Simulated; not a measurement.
Hg (simple rhombohedral, R-3m) at seven volumes, PBE+D3(BJ) in a plane-wave PAW code, shape and atoms relaxed at each. One row is withheld.

| V (Å³/atom) | P (GPa) |
|---|---|
| 22.716 | 3.87 |
| 23.464 | 2.24 |
| 24.213 | 1.00 |
| 24.962 | 0.00 |
| 25.711 | ? |
| 26.460 | -1.31 |
| 27.209 | -1.67 |

Problem. Fit the shown pressures and predict the withheld one.

Solution. P = (3/2)B₀(x^(7/2) − x^(5/2))[1 + (3/4)(B′ − 4)(x − 1)] with x = (V₀/V)^(2/3). Least squares on the six rows gives V₀ = 24.967 Å³/atom, B₀ = 28.2 GPa, B′ = 8.16. At V = 25.711, x = 0.9806 and P = -0.73 GPa. The run itself gave -0.75 GPa.

Symmetry was held in the PBE+D3(BJ) relaxation. At this level the phase is mechanically unstable. The substance is a gas or liquid at ambient conditions; this is its low-temperature solid. The pairwise dispersion correction was not fitted to metals. Scalar-relativistic: spin–orbit coupling is off unless named, which matters more the heavier the elements.

Potentials: the later of the program's two PAW sets.
